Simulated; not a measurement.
Graphene: a single flat sheet of C in a cell with vacuum along z (space group P6/mmm)

```
C
1.0
    2.45535     0.00000     0.00000
   -1.22768     2.12640     0.00000
    0.00000     0.00000    19.99657
C
2
Direct
  0.66667   0.33333   0.00000
  0.33333   0.66667   0.00000
```

Two coordinates are scanned: the volume, and the ratio of the stretch along z (the conventional c axis) to the stretch across it. Atoms keep their fractional coordinates.

The numbers are results of r2SCAN+rVV10 (plane waves to 500 eV, PAW, scalar-relativistic), not measurements. k mesh 15×15×2 (Γ-centred), Fermi-Dirac smearing 0.05 eV. Stress and pressure are positive under compression. They are averaged over the whole cell, vacuum included, so their size in GPa depends on the cell height. V is likewise the volume of the whole cell; only the in-plane stretch strains the sheet. C was relaxed with its symmetry unable to fall. The starting structure comes from the Materials Project.

Q: Give the computed σxx (GPa) at all points of the grid V/V₀ = 0.920, 0.960, 1.000, 1.040, 1.080 by (c/a)/(c/a)₀ = 0.880, 0.940, 1.000, 1.060, 1.120.

A: σxx (GPa), with V/V₀ across and (c/a)/(c/a)₀ down:

```tsv
(c/a)/(c/a)₀ \ V/V₀	0.920	0.960	1.000	1.040	1.080
0.880	-3.4	-6.1	-8.3	-10.1	-11.6
0.940	1.7	-1.5	-4.2	-6.5	-8.3
1.000	7.0	3.2	0.0	-2.6	-4.8
1.060	12.4	8.0	4.4	1.3	-1.2
1.120	17.9	13.0	8.9	5.4	2.5
```

(Under strain, the slope of the energy per volume gives the stress and its curvature an elastic modulus.)
